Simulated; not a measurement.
Input:

ScRu:
```yaml
crystal:
  lattice:
    - [3.16667, 0.00000, 0.00000]
    - [0.00000, 3.16667, 0.00000]
    - [0.00000, 0.00000, 3.16667]
  atoms:
    - { symbol: Sc, position: [0.50000, 0.50000, 0.50000] }
    - { symbol: Ru, position: [0.00000, 0.00000, 0.00000] }
```

This is the PBEsol-relaxed structure.

All from the unnamed program at the PBEsol level (PAW), unless another level is named. Give the Poisson's ratio.

0.33.

And the elastic constants (relaxed ions, GPa)?

C11 = 262, C12 = 103, C44 = 48.0.

What about the highest zone-centre frequency?

219 cm⁻¹.

Space group Pm-3m (CsCl type). The workflow started from an entry of the Crystallography Open Database (COD). Its standing as an ambient phase is unchecked. Symmetry was held in the PBEsol relaxation; of distortions, only those at the zone centre were tested. The run is not spin-polarised. As this level gives no gap, shear constants depend on the k-mesh and smearing (Fermi–Dirac, 0.1 eV here). As this level gives no gap, phonon frequencies hold no LO–TO term and depend on the k-mesh and smearing (Fermi–Dirac, 0.1 eV here).

Potentials: the later of the program's two PAW sets.
